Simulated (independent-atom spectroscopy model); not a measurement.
Calculated: specular X-ray reflectivity by Parratt recursion with Névot-Croce roughness and Henke factors; no beam divergence or background; θ is the grazing angle of incidence, not 2θ. Photon energy 8047.8 eV (λ = 1.5406 Å).

Q: A film of Cu lies on Si (density 2.33 g/cm³, roughness 0.56 nm). What thickness, density and surface roughness give this curve?

(θ (°), log₁₀ R): (0.100, -0.01), (0.150, -0.01), (0.200, -0.01), (0.250, -0.02), (0.300, -0.04), (0.350, -0.09), (0.400, -0.25), (0.450, -0.76), (0.500, -2.20), (0.550, -1.73), (0.600, -1.49), (0.650, -1.65), (0.700, -2.10), (0.750, -3.12), (0.800, -3.15), (0.850, -2.57), (0.900, -2.48), (0.950, -2.64), (1.000, -3.06), (1.050, -4.06), (1.100, -4.20), (1.150, -3.46), (1.200, -3.30), (1.250, -3.39), (1.300, -3.71), (1.350, -4.41), (1.400, -5.68), (1.450, -4.40), (1.500, -4.10), (1.550, -4.10), (1.600, -4.31), (1.650, -4.76), (1.700, -5.62), (1.750, -5.38), (1.800, -4.94), (1.850, -4.83), (1.900, -4.93), (1.950, -5.22), (2.000, -5.71), (2.050, -6.07), (2.100, -5.79), (2.150, -5.61), (2.200, -5.61), (2.250, -5.78), (2.300, -6.09), (2.350, -6.44), (2.400, -6.51), (2.450, -6.39), (2.500, -6.34), (2.550, -6.43)

A: The curve was made with thickness 13.2 nm, density 8.33 g/cm³ and roughness 0.78 nm. In a fit the fringe spacing fixes the thickness, the fringe contrast, and the critical angle where the film's is the higher one, the density, and the decay at high angle the roughness. Three successive clear minima on this grid, from 1.7° to 2.4°, give λ/(2Δsin θ) ≈ 13 nm without a refraction correction.
